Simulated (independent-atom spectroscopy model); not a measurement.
Simulated: angle-resolved photoelectron peak ratio of a uniform film on a substrate, with effective attenuation lengths from TPP-2M inelastic mean free paths (nominal band gaps) corrected for elastic scattering by the single-scattering albedo, Dirac-Hartree-Slater cross sections, magic-angle geometry in the dipole approximation. Angles are from the surface normal. Film GaAs (5.24 g/cm³) on Al₂O₃ (3.95 g/cm³), photon energy 1486.7 eV, peaks Ga 2p3/2 (film) and O 1s (substrate).

Attenuation lengths: 0.832 nm for the film peak in the film, 1.75 nm for the substrate peak in the film and 2.06 nm in the substrate.

Question: The model is R = R∞·[1 − exp(−d/(L_f cos θ))]/exp(−d/(L_s cos θ)), with L_f and L_s the lengths of the film and substrate peaks in the film, and R∞ = 0.9220 the ratio of the two bulk signals. How thick is the film?

```
emission angle (°)  film/substrate ratio
                 0                  14.2
                10                  14.9
                20                  17.0
                30                  21.8
                40                  33.0
                45                  44.4
                50                  65.5
                55                   109
```

Answer: d = 4.8 nm. At normal emission 1 − exp(−d/L_f) = 0.997 and exp(−d/L_s) = 0.0646, which gives R ≈ 14.2.
